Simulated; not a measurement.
**Orbital-resolved density of states of PaC2**

```xyz
3
Lattice="-1.8106 1.8106 3.0460 1.8106 -1.8106 3.0460 1.8106 1.8106 -3.0460" Properties=species:S:1:pos:R:3 pbc="T T T"
Pa    0.0000    0.0000    0.0000
C     0.0000    0.0000    3.7280
C     0.0000    0.0000    2.3640
```

Atoms are numbered in the order listed.

The cell is the one relaxed in the Materials Project (mp-1018130), not relaxed further here; entries there can be hypothetical.

Where the f shell is localised, expect the real compound to differ from this run without U.

No spin–orbit coupling, which matters for the heavy atoms here.

The calculation used an electronic-structure code, DFT, LDA, all-electron LAPW, scalar-relativistic.

The runs use a Γ-centred 13×13×13 k mesh, Fermi–Dirac smearing of 0.03 eV, basis error target 1 meV/atom, no spin polarisation.

States per eV for one atom of each kind, in 0.4 eV bins named by their centres, from the Fermi level, projected on a minimal set of Löwdin-orthogonalised atomic shells; orbitals are real harmonics on the Cartesian axes, equal curves share a column, and empty bins are left out, as is all above 2.8 eV, near the top of the computed bands.

Pa1 5f:

```
# E all fz3 fxz2=fyz2 fz(x2-y2) fxyz fx(x2-3y2)=fy(3x2-y2)
-13.9 0.01 0.00 0.00 0.00 0.00 0.00
-13.5 0.02 0.00 0.00 0.00 0.00 0.01
-13.1 0.02 0.00 0.00 0.00 0.00 0.01
-12.7 0.01 0.00 0.00 0.00 0.00 0.00
-7.5 0.01 0.01 0.00 0.00 0.01 0.00
-7.1 0.04 0.02 0.00 0.00 0.02 0.00
-6.7 0.03 0.01 0.00 0.00 0.02 0.00
-6.3 0.03 0.01 0.00 0.00 0.01 0.00
-5.9 0.03 0.01 0.00 0.00 0.01 0.00
-5.5 0.06 0.03 0.00 0.00 0.02 0.00
-5.1 0.10 0.03 0.01 0.00 0.01 0.02
-4.7 0.08 0.01 0.01 0.00 0.00 0.02
-4.3 0.09 0.02 0.01 0.00 0.00 0.03
-3.9 0.13 0.02 0.01 0.00 0.00 0.04
-3.5 0.22 0.03 0.02 0.01 0.01 0.07
-3.1 0.07 0.05 0.01 0.00 0.00 0.00
-2.7 0.14 0.08 0.02 0.01 0.01 0.00
-2.3 0.25 0.16 0.03 0.02 0.02 0.00
-1.9 0.31 0.19 0.03 0.03 0.03 0.00
-1.5 0.25 0.07 0.04 0.05 0.04 0.01
-1.1 0.35 0.10 0.05 0.07 0.05 0.02
-0.7 0.60 0.14 0.09 0.10 0.09 0.04
-0.3 0.99 0.16 0.15 0.08 0.33 0.05
0.1 1.52 0.20 0.24 0.07 0.51 0.13
0.5 1.95 0.17 0.24 0.09 0.29 0.46
0.9 2.95 0.13 0.25 0.20 0.18 0.97
1.3 4.50 0.29 0.40 0.73 0.43 1.13
1.7 9.24 0.42 1.12 3.26 1.38 0.97
2.1 3.50 0.34 1.10 0.07 0.26 0.32
2.5 2.10 0.38 0.57 0.04 0.22 0.15
```

Pa1 6d:

```
# E all dz2 dxz=dyz dx2-y2 dxy
-13.9 0.12 0.04 0.00 0.00 0.08
-13.5 0.16 0.05 0.00 0.00 0.10
-13.1 0.07 0.03 0.00 0.00 0.04
-12.7 0.01 0.01 0.00 0.00 0.01
-7.9 0.01 0.00 0.00 0.00 0.00
-7.5 0.23 0.08 0.07 0.01 0.00
-7.1 0.31 0.15 0.07 0.01 0.00
-6.7 0.19 0.08 0.05 0.01 0.00
-6.3 0.15 0.05 0.04 0.01 0.00
-5.9 0.12 0.03 0.03 0.01 0.00
-5.5 0.28 0.10 0.05 0.07 0.02
-5.1 0.44 0.16 0.02 0.08 0.16
-4.7 0.36 0.08 0.01 0.04 0.21
-4.3 0.32 0.09 0.02 0.04 0.16
-3.9 0.41 0.12 0.06 0.06 0.11
-3.5 0.59 0.13 0.16 0.10 0.05
-3.1 0.18 0.09 0.03 0.01 0.01
-2.7 0.21 0.08 0.06 0.00 0.02
-2.3 0.24 0.05 0.08 0.00 0.02
-1.9 0.24 0.02 0.10 0.00 0.02
-1.5 0.31 0.00 0.12 0.07 0.00
-1.1 0.37 0.00 0.11 0.14 0.00
-0.7 0.41 0.00 0.12 0.18 0.00
-0.3 0.39 0.00 0.10 0.19 0.00
0.1 0.40 0.00 0.06 0.27 0.00
0.5 0.33 0.00 0.02 0.28 0.00
0.9 0.12 0.00 0.01 0.09 0.00
1.3 0.11 0.01 0.01 0.04 0.03
1.7 0.20 0.04 0.04 0.02 0.06
2.1 0.21 0.04 0.04 0.04 0.07
2.5 0.25 0.03 0.06 0.05 0.05
```

Pa1 6p:

```
# E all pz px=py
-13.9 0.14 0.02 0.06
-13.5 0.32 0.02 0.15
-13.1 0.23 0.01 0.11
-12.7 0.10 0.00 0.05
-7.5 0.01 0.01 0.00
-7.1 0.03 0.02 0.00
-6.7 0.03 0.03 0.00
-6.3 0.03 0.03 0.00
-5.9 0.04 0.04 0.00
-5.5 0.07 0.06 0.00
-5.1 0.07 0.04 0.01
-4.7 0.05 0.01 0.02
-4.3 0.07 0.01 0.03
-3.9 0.11 0.01 0.05
-3.5 0.20 0.02 0.09
-3.1 0.08 0.03 0.03
-2.7 0.06 0.04 0.01
-2.3 0.07 0.07 0.00
-1.9 0.06 0.06 0.00
-0.7 0.01 0.00 0.00
-0.3 0.01 0.01 0.00
0.1 0.01 0.00 0.00
0.5 0.01 0.00 0.00
0.9 0.01 0.00 0.01
2.1 0.01 0.01 0.00
2.5 0.01 0.01 0.00
```

C2 2p:

```
# E all pz px=py
-13.9 0.11 0.10 0.00
-13.5 0.18 0.17 0.00
-13.1 0.12 0.11 0.00
-12.7 0.05 0.05 0.00
-7.5 0.11 0.08 0.01
-7.1 0.18 0.15 0.01
-6.7 0.13 0.11 0.01
-6.3 0.14 0.10 0.02
-5.9 0.13 0.08 0.02
-5.5 0.27 0.08 0.09
-5.1 0.60 0.07 0.27
-4.7 0.55 0.04 0.25
-4.3 0.54 0.08 0.23
-3.9 0.67 0.12 0.27
-3.5 0.95 0.16 0.40
-3.1 0.33 0.18 0.08
-2.7 0.32 0.21 0.06
-2.3 0.39 0.28 0.05
-1.9 0.36 0.24 0.06
-1.5 0.16 0.01 0.08
-1.1 0.16 0.01 0.08
-0.7 0.21 0.00 0.10
-0.3 0.26 0.00 0.13
0.1 0.27 0.00 0.13
0.5 0.12 0.00 0.06
0.9 0.05 0.00 0.02
1.3 0.04 0.01 0.02
1.7 0.08 0.03 0.02
2.1 0.10 0.04 0.03
2.5 0.13 0.04 0.05
```

C2 2s:

```
# E all
-13.9 0.22
-13.5 0.38
-13.1 0.26
-12.7 0.11
-7.5 0.12
-7.1 0.20
-6.7 0.13
-6.3 0.10
-5.9 0.09
-5.5 0.15
-5.1 0.11
-4.7 0.03
-4.3 0.03
-3.9 0.03
-3.5 0.04
-3.1 0.04
-2.7 0.05
-2.3 0.06
-1.9 0.05
-1.5 0.01
-1.1 0.01
1.7 0.01
2.1 0.01
2.5 0.01
```

Cost: a run of the calculation behind this (3 atoms in its input) needed 3.8 min on one thread (processor not recorded). The program was a development build.
